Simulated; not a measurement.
PbF4:
```cif
data_F8Pb2
_chemical_formula_sum 'Pb2 F8'
_space_group_name_H-M_alt 'I4/mmm'
_space_group_IT_number 139
_space_group_name_Hall '-I 4 2'
_cell_length_a 4.28517
_cell_length_b 4.28517
_cell_length_c 7.84778
_cell_angle_alpha 90.000
_cell_angle_beta 90.000
_cell_angle_gamma 90.000
loop_
_atom_site_label
_atom_site_type_symbol
_atom_site_symmetry_multiplicity
_atom_site_Wyckoff_symbol
_atom_site_fract_x
_atom_site_fract_y
_atom_site_fract_z
_atom_site_occupancy
Pb1 Pb 2 a 0.00000 0.00000 0.00000 1
F1 F 4 e 0.00000 0.00000 0.25112 1
F2 F 4 c 0.00000 0.50000 0.00000 1
```
(The calculation used a cell of 5 atoms; values per cell refer to that cell.)

This is the r²SCAN+D4-relaxed structure.

Task: All from DFT-r²SCAN+D4 with PAW potentials, unless another level is named. Predict the HSE06 gap on the r²SCAN+D4 cell.

Result: 3.88 eV.

Task: Predict the electron effective mass.

Result: 0.65, 0.65, 0.72 mₑ (principal values).

Task: What about the band gap?

Result: 2.72 eV (indirect).

Task: What about the conduction-band minimum?

Result: at Γ.

The first step of the workflow began from a Materials Project structure, measured or hypothetical; the Crystallography Open Database files this formula in space group No. 139, but the cells were not matched. Whether it is the stable phase at ambient conditions was not checked. The cell was relaxed with r²SCAN+D4 under the symmetry of its start; whether a distortion lowers the energy is not shown. Scalar-relativistic: spin–orbit coupling is off unless named, which matters more the heavier the elements.

Potentials: the later of the program's two PAW sets.
